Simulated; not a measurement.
TiNF in space group I4_1md (No. 109; Ti on 4a, N on 4a, F on 4a) at seven volumes, plane-wave PAW PBEsol, shape and atoms relaxed at each. One row is withheld.

| V (Å³/atom) | P (GPa) | gap on the k-mesh (eV) |
|---|---|---|
| 11.146 | 13.84 | 1.70 |
| 11.513 | 8.69 | 1.69 |
| 11.881 | 4.09 | 1.67 |
| 12.248 | -0.01 | 1.65 |
| 12.616 | -3.64 | 1.63 |
| 12.983 | ? | ? |
| 13.351 | -9.54 | 1.59 |

### Question
Fit the shown pressures and predict the withheld one.

### Answer
Third-order Birch–Murnaghan: P = (3/2)B₀(x^(7/2) − x^(5/2))[1 + (3/4)(B′ − 4)(x − 1)] with x = (V₀/V)^(2/3). Least squares on the six rows gives V₀ = 12.248 Å³/atom, B₀ = 127.1 GPa, B′ = 3.13. At V = 12.983, x = 0.9619 and P = -6.76 GPa. The run itself gave -6.80 GPa.

### Question
Do the same for the gap.

### Answer
A parabola in y = ln(V/V₀) gives E_g = 1.65 + (-0.6)y + (-1)y² eV; at y = 0.0583 that is 1.61 eV. The run gave 1.61 eV.

The first step of the workflow began from a Materials Project structure, measured or hypothetical; the Crystallography Open Database copy checked does not list it. Its standing as an ambient phase is unchecked. The cell was relaxed with PBEsol under the symmetry of its start; its stability against distortions is not shown here. The run is not spin-polarised.

Potentials: the later of the program's two PAW sets.
